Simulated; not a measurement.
Cd2SeS in space group P3m1 (No. 156; Cd on 1a, Cd on 1b, Se on 1b, S on 1a) at seven volumes, LDA in a plane-wave PAW code, shape and atoms relaxed at each. One row is withheld.

| V (Å³/atom) | P (GPa) | gap on the k-mesh (eV) |
|---|---|---|
| 23.146 | 7.28 | 0.78 |
| 23.909 | 4.43 | 0.72 |
| 24.672 | 2.03 | 0.66 |
| 25.435 | 0.00 | 0.60 |
| 26.198 | -1.72 | 0.54 |
| 26.961 | ? | ? |
| 27.724 | -4.39 | 0.43 |

Question: Fit the shown pressures and predict the withheld one.

Answer: P = (3/2)B₀(x^(7/2) − x^(5/2))[1 + (3/4)(B′ − 4)(x − 1)] with x = (V₀/V)^(2/3). Least squares on the six rows gives V₀ = 25.434 Å³/atom, B₀ = 62.1 GPa, B′ = 4.61. At V = 26.961, x = 0.9619 and P = -3.17 GPa. The run itself gave -3.16 GPa.

Question: Do the same for the gap.

Answer: A parabola in y = ln(V/V₀) gives E_g = 0.60 + (-2.0)y + (0)y² eV; at y = 0.0583 that is 0.48 eV. The run gave 0.48 eV.

The workflow started from a Materials Project entry (that database holds measured and hypothetical structures alike); the Crystallography Open Database copy checked does not list it. Its standing as an ambient phase is unchecked. The LDA relaxation kept the symmetry of its start; of distortions, only those at the zone centre were tested. Scalar-relativistic: spin–orbit coupling is off unless named, which matters more the heavier the elements.

Potentials: the later of the program's two PAW sets.
